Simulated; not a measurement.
A starting guess for B₂Ru:

```xyz
3
Lattice="3.0222 0.0000 0.0000 -1.5111 2.6173 0.0000 0.0000 0.0000 3.2723" Properties=species:S:1:pos:R:3 pbc="T T T"
Ru     0.0000     0.0000     0.0000
B      0.0000     1.7448     1.6361
B      1.5111     0.8724     1.6361
```

What pressure does DFT-PBEsol with PAW potentials find here?

-6.8 GPa.

Cell and atoms are relaxed under the start's symmetry. What changes?

The volume shrinks by 2.3 % and the energy changes by -4 meV/atom; space group P6/mmm. Structure at the end of this first relaxation, on a coarse k-mesh:
```xyz
3
Lattice="3.0027 0.0000 0.0000 -1.5013 2.6004 0.0000 0.0000 0.0000 3.2394" Properties=species:S:1:pos:R:3 pbc="T T T"
Ru     0.0000     0.0000     0.0000
B      0.0000     1.7336     1.6197
B      1.5013     0.8668     1.6197
```

A made-up cell: these elements were put on the sites of a structure type; neither database checked (COD, Materials Project) lists it. COD files the formula under space group No. 59. Its standing as an ambient phase is unchecked. The cell was relaxed with PBEsol under the symmetry of its start; whether a distortion lowers the energy is not shown. The run is not spin-polarised.

Potentials: the earlier of the program's two PAW sets. The files were generated under PBE; for other functionals the program regenerates the frozen cores, and for LDA and PBEsol the local potential too.
